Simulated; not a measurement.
## Computed properties of Cr2N

Cr$_{2}$N:
```cif
data_Cr2N
_chemical_formula_sum 'N1 Cr2'
_space_group_name_H-M_alt 'P 1'
_space_group_IT_number 1
_cell_length_a 2.80260
_cell_length_b 2.80260
_cell_length_c 4.17542
_cell_angle_alpha 90.000
_cell_angle_beta 90.000
_cell_angle_gamma 120.000
loop_
_space_group_symop_operation_xyz
  'x, y, z'
loop_
_atom_site_label
_atom_site_type_symbol
_atom_site_fract_x
_atom_site_fract_y
_atom_site_fract_z
_atom_site_occupancy
N1 N 0.00000 0.00000 0.00000 1
Cr1 Cr 0.33333 0.66667 0.24669 1
Cr2 Cr 0.66667 0.33333 0.75331 1
```

Space group P-3m1 (No. 164), anti-CdI2 type; conventional cell a = b = 2.803 Å, c = 4.175 Å, α = β = 90.00°, γ = 120.00°.

Method: DFT-PBEsol with PAW potentials. Geometry: relaxed at this level of theory. Other levels are named where they apply.

**Cell and energy**

```
Quantity                                                      Result
-----------------------------------------------------  -------------
Volume per atom                                              9.47 Å³
Density                                                   6.90 g/cm³
Formation energy from the elements (no fitted shifts)  -0.38 eV/atom
```

**Electronic structure**

```
Item                                                                        Value
------------------------------------  -------------------------------------------
Electronic character                                            metallic (no gap)
Density of states at the Fermi level  1.2 states/eV per atom (mean over ±0.08 eV)
```

**Magnetism**

```
Quantity                                          Result
--------------  ----------------------------------------
Magnetic order  non-magnetic (starting moments vanished)
```

**Mechanics**

```
Item                                 Result
----------------------------------  -------
Bulk modulus (Birch–Murnaghan fit)  249 GPa
Pressure derivative B′                  3.0
```

**Phonons**

```
Item                                           Result
-----------------------------  ----------------------
Highest zone-centre frequency                591 cm⁻¹
Zone-centre stability          no imaginary mode at Γ
```

The cell is a constructed one: a structure type filled with these elements; neither database checked (COD, Materials Project) lists it. COD files the formula under space group No. 162. Its standing as an ambient phase is unchecked. The PBEsol relaxation kept the symmetry of its start. The workflow began spin-polarised and lost its moments. As this level gives no gap, phonon frequencies hold no LO–TO term and depend on the k-mesh and smearing (Fermi–Dirac, 0.1 eV here). The references are the lowest solids computed at this level, not always the standard phases (solids in place of the gases).

Potentials: the earlier of the program's two PAW sets. The files were generated under PBE; for other functionals the program regenerates the frozen cores, and for LDA and PBEsol the local potential too.
